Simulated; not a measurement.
A run. Input:

Input:
```yaml
crystal:
  lattice:
    - [4.5966957344, 0.0, 0.0]
    - [0.0, 4.5966957344, 0.0]
    - [0.0, 0.0, 2.9537007004]
  atoms:
    - { symbol: Ti, position: [0.0, 0.0, 0.0] }
    - { symbol: Ti, position: [0.5, 0.5, 0.5] }
    - { symbol: O, position: [0.3046099102, 0.3046099102, 0.0] }
    - { symbol: O, position: [0.8046099102, 0.1953900898, 0.5] }
    - { symbol: O, position: [0.1953900898, 0.8046099102, 0.5] }
    - { symbol: O, position: [0.6953900898, 0.6953900898, 0.0] }
kpoints:
  mp_grid: { grid: [6, 6, 9] }
hamiltonian:
  xc: r2scan
  pseudopotentials: { kind: paw }
scf:
  occupations: { method: gaussian, width: 0.01 }
relax:
  f_tol: 0.002
  max_steps: 60
  cell: { stress_tol: 0.03 }
output: { eigenvalues: true }
```

Output (shortened):

```
Pseudopotential: Ti, paw, valence charge 12
Pseudopotential: O, paw, valence charge 6
Functional definition: r2SCAN
Crystal: 6 atoms, lattice volume = 62.411 Å³
Basis set: ecut = 500 eV, 1559 PW (Γ), exchange–correlation on 144×144×96 points (64 copies of the dense FFT grid, shifted against one another)
Bands: 30, of which v1, the nominal top of the filled ones, is band 24 counted from 1 (23 counted from 0)
Symmetry: 16 space group operations
Space group: P42/mnm (ITA 136), of the structure as read, at distance tolerance 4.0e-5 Å
k-points: 50 of 324
SCF iter   1: F=—  HF=-7292.562377 eV  |F-HF|=—  |Δ(HF+E_count)|=         —  Δρ=2.74e-2  dr2=5.49e-1  dr2_τ=3.85e-1  ethr=1.77e-3  ⟨swp⟩=5.9  Hψ=6184  notcnv=0
preconditioner: auto → Resta (q_TF=auto, 2.611 Å⁻¹)
SCF iter   2: F=—  HF=-7292.583524 eV  |F-HF|=—  |Δ(HF+E_count)|=   2.11e-2  Δρ=1.22e-2  dr2=4.43e-2  dr2_τ=2.81e-2  ethr=1.14e-3  ⟨swp⟩=3.0  Hψ=3293  notcnv=0  defer=75
SCF iter   3: F=—  HF=-7292.578090 eV  |F-HF|=—  |Δ(HF+E_count)|=   5.43e-3  Δρ=4.04e-3  dr2=6.08e-3  dr2_τ=5.38e-4  ethr=9.23e-5  ⟨swp⟩=2.0  Hψ=2450  notcnv=0  defer=75
SCF iter   4: F=—  HF=-7292.577883 eV  |F-HF|=—  |Δ(HF+E_count)|=   2.07e-4  Δρ=1.16e-3  dr2=4.21e-4  dr2_τ=1.06e-4  ethr=1.27e-5  ⟨swp⟩=2.0  Hψ=2241  notcnv=0  defer=75
SCF iter   5: F=—  HF=-7292.577952 eV  |F-HF|=—  |Δ(HF+E_count)|=   6.93e-5  Δρ=1.83e-4  dr2=2.35e-5  dr2_τ=1.48e-6  ethr=8.77e-7  ⟨swp⟩=2.1  Hψ=2300  notcnv=0  defer=75
SCF iter   6: F=—  HF=-7292.577957 eV  |F-HF|=—  |Δ(HF+E_count)|=   5.25e-6  Δρ=5.06e-5  dr2=2.16e-6  dr2_τ=1.12e-7  ethr=4.90e-8  ⟨swp⟩=2.0  Hψ=2636  notcnv=0  defer=75
SCF iter   7: F=—  HF=-7292.577957 eV  |F-HF|=—  |Δ(HF+E_count)|=   2.94e-8  Δρ=2.11e-5  dr2=3.27e-7  dr2_τ=1.61e-8  ethr=4.49e-9  ⟨swp⟩=2.1  Hψ=2090  notcnv=0  defer=75
SCF iter   8: F=-7292.577957 eV  HF=-7292.577957 eV  |F-HF|=2.80e-9  |Δ(HF+E_count)|=   2.71e-8  Δρ=2.73e-6  dr2=5.27e-9  dr2_τ=8.53e-11  ethr=2.08e-10  ⟨swp⟩=8.8  Hψ=5754  notcnv=0
SCF 1 converged in 8 iterations: F = -7292.577957 eV  dr2 = 5.27e-9
relax step   1: F+E_penalty+E_count = -7292.57795727 eV  Δ(F+E_penalty+E_count) = +0.000e0 eV  max|allowed force component| = 1.263e-4 eV/Å  Δτ_max = 0.0000 Å  P = +0.001 GPa  Ω = 62.411 Å³  (8 SCF iters, dr2 threshold 1.00e-7 eV, accepted)
Crystal: 6 atoms, lattice volume = 62.411 Å³
iter 1 solved again at ethr=9.61e-9 eV; its pass at ethr=3.10e-3 eV (dr2=4.61e-6 eV) is discarded
SCF iter   1: F=—  HF=-7292.577957 eV  |F-HF|=—  |Δ(HF+E_count)|=         —  Δρ=2.76e-6  dr2=5.44e-9  dr2_τ=8.63e-11  ethr=9.61e-9  ⟨swp⟩=3.0  Hψ=10373  notcnv=0
preconditioner: auto → Resta (q_TF=auto, 2.611 Å⁻¹)
SCF iter   2: F=—  HF=-7292.577957 eV  |F-HF|=—  |Δ(HF+E_count)|=  9.26e-10  Δρ=1.58e-6  dr2=1.24e-9  dr2_τ=3.25e-10  ethr=1.13e-11  ⟨swp⟩=2.2  Hψ=2653  notcnv=0
SCF iter   3: F=—  HF=-7292.577957 eV  |F-HF|=—  |Δ(HF+E_count)|=  6.00e-11  Δρ=7.88e-7  dr2=4.17e-10  dr2_τ=2.04e-11  ethr=2.58e-12  ⟨swp⟩=2.1  Hψ=1884  notcnv=0
SCF iter   4: F=-7292.577957 eV  HF=-7292.577957 eV  |F-HF|=1.82e-12  |Δ(HF+E_count)|=  2.00e-10  Δρ=1.56e-7  dr2=2.00e-11  dr2_τ=1.08e-12  ethr=1.00e-12  ⟨swp⟩=4.0  Hψ=6916  notcnv=0
SCF 2 converged in 4 iterations: F = -7292.577957 eV  dr2 = 2.00e-11
relax step   2: F+E_penalty+E_count = -7292.57795727 eV  Δ(F+E_penalty+E_count) = -2.931e-9 eV  max|allowed force component| = 1.307e-4 eV/Å  Δτ_max = 0.0000 Å  P = +0.001 GPa  Ω = 62.411 Å³  stress off target by 2.14e-3 GPa  SCF on the basis re-selected at …
basis re-selected at this cell: Δ(F+E_penalty+E_count) = -2.931e-9 eV, ΔP =  0.000 GPa vs the last step
the relaxation is at rest under the 16 symmetry operations that the run kept from its start: a minimum is not shown …
SCF converged after 4 iterations
Stability not checked: this state was not tested for a lower state beside it, because too few of the mixer's solves of this state at the end of the SCF gave a …
Free energy (F): -7292.577957 eV
Harris-Foulkes:  -7292.577957 eV  (|F-HF|=1.82e-12)
Internal energy: -7292.577957 eV  (E = F + TS)
E sigma→0 (E₀):  -7292.577957 eV
Fermi energy:    9.918273 eV
--- Per-component energies (eV) ---
  E_band       = -440.813864
  E_kinetic    = 1251.134837
  E_local      = -3078.936062  (includes V_loc(G=0)·N_el)
  E_nonlocal   = 191.764530
  E_hartree    = 1170.349099
  E_xc         = -482.936913
  E_vxc        = -693.268462  (∫ρ·V_xc dr)
  E_paw        = -2747.306354  (= ΣΔE_a)
  E_vpaw       = -497.806444  (= ΣTr[D̂ρ^β])
  E_aug_tail   = 0.004760  (compensation charges beyond the density's cutoff)
  E_vtau       = 45.594650  (kinetic-family band-sum trace: ∫τ·v_τ [+ j·A + Jᵃ·Aᵃ] dr)
  E_ewald      = -3596.017176
  E_core_change = -0.634678  (= ΣΔE_core)
  E_smearing   =  0.000000  (= −TS)
  E_closure    =  0.000000  (closes the sum)
  Σ components = -7292.577957   (vs F -7292.577957, Δ=0.00e0)
  [band-id]    e_kinetic+e_local+e_nonlocal+2·e_hartree+e_vxc+e_vpaw+e_augmentation_tail+e_vtau = -440.813993   (vs E_band -440.813864, Δ=-1.29e-4)
--- Forces (eV/Å), atoms counted from 1 ---
  atom   1  Ti     0.00000000     0.00000000     0.00000000
  atom   2  Ti     0.00000000     0.00000000     0.00000000
  atom   3  O      0.00013075     0.00013075     0.00000000
  atom   4  O      0.00013075    -0.00013075     0.00000000
  atom   5  O     -0.00013075     0.00013075     0.00000000
  atom   6  O     -0.00013075    -0.00013075     0.00000000
  max |Σ_I F_I| component: 1.73e-18 eV/Å
--- Stress (GPa, compression-positive) ---
        0.002137       0.000000       0.000000
        0.000000       0.002137       0.000000
        0.000000       0.000000      -0.001300
  P = ⅓ Tr σ = 0.0010 GPa (0.010 kbar)
--- Band table (eV; the first three rows and the last of 50) ---
  k-point 0: bands = ["-50.3501", "-50.3326", "-25.6027", "-25.6027", "-25.4248", "-25.4248", "-25.3772", "-25.3417", "-10.4396", "-9.2902", "-8.5317", "-8.5317", "2.9391", "3.3156", "3.8057", "4.8588", "4.8588", "6.1750", "6.1750", "6.7519", "8.0627", …
  k-point 1: bands = ["-50.3448", "-50.3284", "-25.5878", "-25.5878", "-25.4322", "-25.4223", "-25.4223", "-25.3996", "-10.3089", "-9.2149", "-8.5954", "-8.5954", "3.1199", "3.4524", "3.9513", "4.7188", "4.7188", "6.3803", "6.4347", "6.4347", "7.5582", …
  k-point 2: bands = ["-50.3311", "-50.3177", "-25.5688", "-25.5487", "-25.5487", "-25.5438", "-25.4173", "-25.4173", "-9.9606", "-9.0380", "-8.7558", "-8.7558", "3.5979", "3.8003", "4.3788", "4.5880", "4.5880", "5.5913", "6.5526", "6.8738", "6.8738", …
  k-point 49: bands = ["-50.3014", "-50.3014", "-25.8106", "-25.8106", "-25.4624", "-25.4624", "-25.4234", "-25.4234", "-9.1450", "-9.1450", "-8.8873", "-8.8873", "3.9947", "3.9947", "4.1514", "4.1514", "5.1716", "5.1716", "6.0346", "6.0346", "7.4605", …
--- Relaxed structure (1 steps of the walk, 1 accepted, 1 SCFs on fresh bases) ---
  F+E_penalty+E_count = -7292.57795727 eV   max|allowed force component| = 1.307e-4 eV/Å   (the final SCF, on the basis selected at the relaxed cell)
  cell:  # Å, volume = 62.4105 Å³
    - [4.5966957344, 0.0, 0.0]
    - [0.0, 4.5966957344, 0.0]
    - [0.0, 0.0, 2.9537007004]
  atoms:
    - { symbol: Ti, position: [0.0, 0.0, 0.0] }
    - { symbol: Ti, position: [0.49999999999999994, 0.49999999999999994, 0.5] }
    - { symbol: O, position: [0.3046099102, 0.3046099102, 0.0] }
    - { symbol: O, position: [0.8046099102, 0.1953900898, 0.5] }
    - { symbol: O, position: [0.1953900898, 0.8046099102, 0.5] }
    - { symbol: O, position: [0.6953900898, 0.6953900898, 0.0] }
```

Cost: about 15 core-seconds (a rough figure) on shared cores.

Space group P4_2/mnm (rutile). The r²SCAN relaxation kept the symmetry of its start. No spin polarisation was allowed.

Potentials: the later of the program's two PAW sets.

The program is a plane-wave DFT code.
